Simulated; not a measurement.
Zn$_{3}$P: what symmetry allows forces and stress to be

```
CELL_PARAMETERS angstrom
3.97552 0.00000 0.00000
0.00000 3.97552 0.00000
0.00000 0.00000 3.97552
ATOMIC_POSITIONS crystal
Zn 0.00000 0.50000 0.50000
Zn 0.55660 0.00000 0.50000
Zn 0.50000 0.50000 0.00000
P 0.00000 0.00000 0.00000
```

Theory: DFT PBE, scalar-relativistic, plane waves, PAW.

Cutoff 420 eV; k points 10×10×10 on the computed 4-atom cell (Γ-centred); Gaussian smearing, width 0.10 eV; no spin polarisation.

This distorted cell has space group Pmm2, with 4 operations.

Q: Without a calculation: in which directions can each atom feel a force?

A: A force must be left unchanged by every operation that keeps its atom in place, so it lies in the space that those operations leave fixed. Atoms that the group maps onto each other feel forces of one size.
```
atom site symmetry operations at the site equivalent to atom allowed force (Cartesian)
 Zn1            mm2                       4                   1   along (1.00, 0.00, 0.00)
 Zn2            mm2                       4                   2   along (1.00, 0.00, 0.00)
 Zn3            mm2                       4                   3   along (1.00, 0.00, 0.00)
  P4            mm2                       4                   4   along (1.00, 0.00, 0.00)
```

That leaves 4 independent force components of 12, tied by 1 condition that the forces sum to zero, so 3 remain. A relaxation in this cell that keeps the symmetry moves the atoms in these directions alone.

Q: And the stress tensor?

A: It must be invariant under the point group, which leaves 3 independent components: yz, xz, xy vanish.

Q: Do the computed values obey this?

A: Yes. Forces (eV/Å):
```
Zn1  0.398  0.000  0.000
Zn2 -0.362  0.000  0.000
Zn3 -0.164  0.000  0.000
P4   0.128  0.000  0.000
```

Stress (GPa, compression positive, xx yy zz yz xz xy): -0.01 0.11 -0.51 0.00 0.00 0.00. The program imposes the same operations on density, forces and stress, so this confirms the analysis and is no independent test of the calculation.

Run time: the PBE single point behind this (4 atoms in its input) took 33 s (wall time) on one thread (processor not recorded). The program was a development build.
